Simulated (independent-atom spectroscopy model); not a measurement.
**As₂Ru: electron backscattering and penetration**

Material: As₂Ru, density 8.364 g/cm³ (from a cell in the Crystallography Open Database). Simulated by single-scattering Monte Carlo in a thick homogeneous target (6000 tracks per energy, so values carry statistical noise): Dirac partial-wave elastic cross sections of free atoms and continuous slowing down by the Joy-Luo formula, without straggling or secondary electrons. Tracks are followed down to 3 % of the beam energy or 100 eV, whichever is larger.

Beam tilt 0° from the normal.

```
beam (keV)  backscatter coefficient  mean exit energy / beam energy  depth holding 99 % of tracks (nm)  median deposition depth (nm)  radius holding 90 % of exits (nm)
         2                     0.35                            0.70                                 34                           9.9                                 16
         3                     0.35                            0.71                                 59                            18                                 29
        25                     0.35                            0.72                               1600                           500                                890
```

Run: 1.0 s of CPU time on 1 thread of Intel(R) Xeon(R) Processor @ 2.60GHz (shared host), peak memory 0.87 GiB.
